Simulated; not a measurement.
input.yaml:

```yaml
crystal:
  lattice:
    - [0.0, 3.0140469431, 3.0140469431]
    - [3.0140469431, 0.0, 3.0140469431]
    - [3.0140469431, 3.0140469431, 0.0]
  atoms:
    - { symbol: Th, position: [0.5, 0.5, 0.5] }
    - { symbol: Ge, position: [0.0, 0.0, 0.0] }
basis:
  ecutwfc: 420
  ecutrho_ratio: 4
kpoints:
  mp_grid: { grid: [10, 10, 10] }
hamiltonian:
  xc: pbesol
scf:
  occupations: { method: gaussian, width: 0.05 }
output:
  forces: true
  stress: true
  eigenvalues: true
```

Launched as:
```sh
dft run input.yaml --threads 4 --pin off --max-ram 8192MiB --backend cpu --events-out ev --progress --plain --runs-dir out
```

The chain of runs began from a cell as deposited in COD, expanded in volume.

What will the run give?

Pressure -0.7 GPa, gap on the mesh zero (metallic) (PBEsol, scalar-relativistic).

The output:

```
Pseudopotentials: kind: paw
Pseudopotential: Th, paw, valence charge 12, recommended cutoff 420 eV (normal), Th.paw
Pseudopotential: Ge, paw, valence charge 14, recommended cutoff 420 eV (normal), Ge.paw
Crystal: 2 atoms, lattice volume = 54.762 Å³
Basis set: ecut = 420 eV, 1067 PW (Γ), exchange–correlation on 60×60×60 points (8 copies of the dense FFT grid, shifted against one another)
Bands: 17, of which v1, the nominal top of the filled ones, is band 13 counted from 1 (12 counted from 0)
Symmetry: 48 space group operations
Space group: Fm-3m (ITA 225), of the structure as read, at distance tolerance 3.8e-5 Å
k-points: 47 of 1000
Initial density: superposition of atomic densities (neutral atoms: chi_scale 0, normalization atom), corrected by the library's trained network
Initial wavefunctions: pseudopotential atomic-orbital guess
Functional: x = pbesol(κ = 0.804, μ = 0.12346), c = pbesol(β = 0.046)
```

SCF trace (energy estimate counted from the last row):
```tsv
iteration	ΔE (eV)	density residual (eV)
1	-7.8e-04	1.58e-3
2	4.2e-05	1.27e-4
3	1.2e-05	2.22e-5
4	0.000	1.75e-7
5	0.000	1.37e-8
6	0.000	4.41e-9
```

```
SCF 1 converged in 6 iterations: F = -17311.135192 eV  dr2 = 4.41e-9
SCF converged after 6 iterations
Free energy (F): -17311.135192 eV
E sigma→0 (E₀):  -17311.134967 eV
Entropy (-TS):   -0.000449 eV (-0.224 meV/atom)
Fermi energy:    12.115708 eV
--- Per-component energies (eV) ---
  E_band       = -123.773538
  E_kinetic    = 335.982516
  E_local      = -2791.703425  (includes V_loc(G=0)·N_el)
  E_nonlocal   = 577.311052
  E_hartree    = 1178.191215
  E_xc         = -461.879112
  E_vxc        = -243.601666  (∫ρ·V_xc dr)
  E_paw        = -13850.910855  (= ΣΔE_a)
  E_vpaw       = -358.147189  (= ΣTr[D̂ρ^β])
  E_aug_tail   = 0.000265  (compensation charges beyond the density's cutoff)
  E_ewald      = -2299.181663
  E_core_change = 1.055265  (= ΣΔE_core)
  E_smearing   = -0.000449  (= −TS)
--- Forces (eV/Å), atoms counted from 1 ---
  atom   1  Th     0.00000000     0.00000000     0.00000000
  atom   2  Ge     0.00000000     0.00000000     0.00000000
--- Stress (GPa, compression-positive) ---
       -0.699696       0.000000       0.000000
        0.000000      -0.699696       0.000000
        0.000000       0.000000      -0.699696
  P = ⅓ Tr σ = -0.6997 GPa (-6.997 kbar)
--- Band table (eV; the first three rows and the last of 47) ---
  k-point 0: bands = ["-27.3060", "-11.1407", "-11.1407", "-11.1095", "-11.1095", "-11.1095", "-4.9459", "-4.9459", "-4.9459", "3.2159", "12.2531", "12.2531", "12.2531", "13.0340", "13.0340", "13.0340", "13.7068"]
  k-point 1: bands = ["-27.3036", "-11.1418", "-11.1418", "-11.1096", "-11.1093", "-11.1093", "-5.0193", "-4.9483", "-4.9483", "3.4036", "11.6865", "11.9404", "11.9404", "12.9651", "13.1679", "13.1679", "14.0145"]
  k-point 2: bands = ["-27.2973", "-11.1448", "-11.1448", "-11.1097", "-11.1087", "-11.1087", "-5.2018", "-4.9544", "-4.9544", "3.9135", "10.6288", "11.3655", "11.3655", "12.9301", "13.4593", "13.4593", "14.4208"]
  k-point 46: bands = ["-27.2732", "-11.1466", "-11.1354", "-11.1093", "-11.1073", "-11.1046", "-5.3773", "-5.2766", "-5.1760", "4.5973", "10.3661", "11.0152", "11.2143", "13.2235", "13.8459", "14.4053", "14.4560"]
```

Run time: 0.9 s on 4 threads of Arm Neoverse V1, on a shared host, peak memory 0.39 GiB.

For elements this heavy, spin–orbit coupling would shift levels and gaps; it isn't included here.
